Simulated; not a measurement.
This cell of TiS$_{2}$ (CdI2 type) is off equilibrium:

```xyz
6
Lattice="6.7210 0.0000 0.0000 -1.6802 2.9103 0.0000 0.0000 0.0000 5.5229" Properties=species:S:1:pos:R:3 pbc="T T T"
Ti     0.0000     0.0000     0.0000
Ti     3.3605     0.0000     0.0000
S      0.0000     1.9402     1.4280
S      3.5302     2.1099     1.4280
S      1.6802     0.9701     4.0949
S      5.0407     0.9701     4.0949
```

Level of theory: PBE-D3(BJ) (plane waves to 420 eV, PAW, scalar-relativistic). k mesh 13×13×7 (Γ-centred), Fermi-Dirac smearing 0.05 eV. E stands for the smeared free energy. Stress and pressure are positive under compression. With partly filled bands, energies and forces of such displacements shift with the k mesh and the smearing. At this level the bands of TiS2 touch or barely overlap. The PAW data are the program's earlier set. TiS2 is run without spin polarisation. TiS2 was relaxed with its symmetry unable to fall.

What forces act on the atoms (eV/Å, Cartesian)?


```
atom      Fx      Fy      Fz
----  ------  ------  ------
Ti1    0.423   0.291  -0.647
Ti2    0.104  -0.029   0.134
S3     0.645   0.423   0.009
S4    -1.662  -1.147   0.519
S5     0.423   0.381   0.123
S6     0.066   0.081  -0.138
```

Give the stress tensor in GPa and the pressure.


```
    1.4      0.9     -3.0
    0.9      0.2     -2.3
   -3.0     -2.3      1.2
```
The pressure, a third of the trace, is 0.9 GPa.

In it atom 4 sits (0.170, 0.170, 0.000) Å away from its relaxed site. What is its energy relative to the relaxed cell?

227 meV/cell.

(For displaced atoms, the force is minus the slope of the energy, and its curvature is a force constant, which sets phonon frequencies.)
